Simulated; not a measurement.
Formation energies at 0 K from the unnamed program at the r²SCAN level (PAW), against the elements in the same set-up, with no fitted corrections:

```tsv
phase	ΔH_f (eV/atom)
SiNi, Pnma (Ni on 4c, Si on 4c)	-0.477
Si2Ni, fluorite or antifluorite type	-0.351
SiNi3, Cu3Au type	-0.437
```

Task: Is SiNi2, Pnma (Ni on 4c, Ni on 4c, Si on 4c) stable against these phases and the elements? Estimate its formation energy too.

Result: Its ΔH_f is -0.530 eV/atom. The lowest competing mixture is 0.67 SiNi3 + 0.33 SiNi (fractions of atoms) at -0.451 eV/atom, so it lies 79 meV/atom below it and is stable within this set. The full set behind this holds at least three quarters of the ordered compounds of these elements in the selection from the Crystallography Open Database that was checked; others could change the result.

Began spin-polarised and lost the moments: SiNi2, Pnma (Ni on 4c, Ni on 4c, Si on 4c); SiNi, Pnma (Ni on 4c, Si on 4c); Si2Ni, fluorite or antifluorite type. All cells were relaxed under the symmetry of their starts (and spin orders); stability against distortions was not tested throughout. Rows with no word on spin ran without spin polarisation.

Potentials: the later of the program's two PAW sets.

Formation energies count from the lowest solids of the elements computed at the same level, not from gases.
